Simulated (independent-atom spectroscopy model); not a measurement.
## X-ray reflectivity of InSb / GaP / Fe / SiC

Calculated: specular X-ray reflectivity by Parratt recursion with Névot-Croce roughness and Henke factors; no beam divergence or background; θ is the grazing angle of incidence, not 2θ. Photon energy 10000 eV; layers from the top.

```
layer  density (g/cm³)  thickness (nm)  roughness of its top (nm)
 InSb             5.61             9.1                       0.78
  GaP             3.98            2.22                       0.74
   Fe             6.85             5.9                       0.24
  SiC             3.21       substrate                       0.87
```

(θ (°), log₁₀ R): (0.100, -0.03), (0.150, -0.05), (0.200, -0.08), (0.250, -0.23), (0.300, -1.25), (0.350, -1.25), (0.400, -1.13), (0.450, -1.63), (0.500, -2.97), (0.550, -2.50), (0.600, -2.39), (0.650, -2.65), (0.700, -2.85), (0.750, -3.01), (0.800, -3.50), (0.850, -4.00), (0.900, -3.38), (0.950, -3.22), (1.000, -3.38), (1.050, -3.83), (1.100, -4.63), (1.150, -4.94), (1.200, -4.55), (1.250, -4.38), (1.300, -4.38), (1.350, -4.54), (1.400, -4.86), (1.450, -5.05), (1.500, -4.90), (1.550, -4.80), (1.600, -4.86), (1.650, -5.04), (1.700, -5.25), (1.750, -5.36), (1.800, -5.35), (1.850, -5.32), (1.900, -5.34), (1.950, -5.41), (2.000, -5.51), (2.050, -5.58), (2.100, -5.62), (2.150, -5.65), (2.200, -5.70), (2.250, -5.76), (2.300, -5.84), (2.350, -5.90), (2.400, -5.96), (2.450, -6.01), (2.500, -6.05), (2.550, -6.11), (2.600, -6.17), (2.650, -6.23), (2.700, -6.28), (2.750, -6.33), (2.800, -6.38), (2.850, -6.44), (2.900, -6.49), (2.950, -6.54), (3.000, -6.60), (3.050, -6.65)

The reflectivity stays below one half from 0.3° on. Away from its ends the grid shows 6 minima deeper than 0.02 in log₁₀ R, and log₁₀ R is -6.6 at 3.05°.
